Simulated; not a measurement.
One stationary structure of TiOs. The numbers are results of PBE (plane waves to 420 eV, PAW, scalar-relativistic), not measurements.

```cif
data_OsTi
_chemical_formula_sum 'Os1 Ti1'
_space_group_name_H-M_alt 'P 1'
_space_group_IT_number 1
_cell_length_a 3.09423
_cell_length_b 3.09423
_cell_length_c 3.09423
_cell_angle_alpha 90.000
_cell_angle_beta 90.000
_cell_angle_gamma 90.000
loop_
_space_group_symop_operation_xyz
  'x, y, z'
loop_
_atom_site_label
_atom_site_type_symbol
_atom_site_fract_x
_atom_site_fract_y
_atom_site_fract_z
_atom_site_occupancy
Os1 Os 0.50000 0.50000 0.50000 1
Ti1 Ti 0.00000 0.00000 0.00000 1
```

Question: Determine the symmetry and give the standard cell with its independent sites.

Answer: Space group Pm-3m (No. 221); a = 3.0942 Å, b = 3.0942 Å, c = 3.0942 Å, α = 90.00°, β = 90.00°, γ = 90.00°

| atom | site | symmetry | x | y | z |
|---|---|---|---|---|---|
| Os | 1b | m-3m | 0.5000 | 0.5000 | 0.5000 |
| Ti | 1a | m-3m | 0.0000 | 0.0000 | 0.0000 |

This is the CsCl type.

Question: Give the shortest distances between elements (the closest pairs, up to four, under 3.6 Å).

Answer: Os–Ti 2.68 Å; Os–Os 3.09 Å; Ti–Ti 3.09 Å.

```yaml
volume_per_atom: 14.81 Å³
```

No spin polarisation in the result.

The run could not lose the symmetry of its start.
